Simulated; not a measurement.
## Y: computed property card

Y:
```
Y
1.0
    3.63073     0.00000     0.00000
   -1.81537     3.14431     0.00000
    0.00000     0.00000    11.78041
Y
4
Cartesian
  0.00000   0.00000   8.83530
  0.00000   0.00000   2.94511
  0.00000   2.09621   0.00000
  1.81537   1.04810   5.89021
```
The run is spin-polarised; directions of the spins, atom by atom: 0 0 ↑ ↓.

Space group P6_3/mmc (No. 194), dhcp (α-La type); conventional cell a = 3.631 Å, b = 3.631 Å, c = 11.780 Å, α = 90.00°, β = 90.00°, γ = 120.00°.

Method: DFT-r²SCAN with PAW potentials. Geometry: relaxed at this level of theory. Other levels are named where they apply.

Cell and energy:

```json
{
 "volume_per_atom": "33.62 Å³",
 "density": "4.39 g/cm³"
}
```

Electronic structure:

```json
{
 "electronic_character": "metallic (no gap)",
 "Density of states at the Fermi level": "1.3 states/eV per atom (mean over ±0.08 eV)"
}
```

Magnetism:

```json
{
  "magnetic_order": "antiferromagnetic",
  "net_moment": "0.00 μB per atom"
}
```

The first step of the workflow began from a Materials Project structure, measured or hypothetical. Its sites differ from those of the usual phase in this space group: another stacking or structure type. The r²SCAN relaxation kept the symmetry of its start, as lowered by the spin order; its stability against distortions is not shown here. The final state is antiferromagnetic, chosen from 4 collinear starts compared on coarse meshes (ties went to the first, and starts can fall back to one state), not a proven ground state. Real yttrium is hcp at ambient conditions and paramagnetic, with no ordered moments: the antiferromagnetism here is a result of r²SCAN, which tends to over-magnetise metals. Other orbital occupations within this spin state were not tried. Point labels and valley counts follow the cell and symmetry of the run, lower than the named group. Axis ratios of metals converge slowly with the k-mesh, so a and c are less sure than the volume. Scalar-relativistic: spin–orbit coupling is off unless named, which matters more the heavier the elements.

Potentials: the later of the program's two PAW sets.
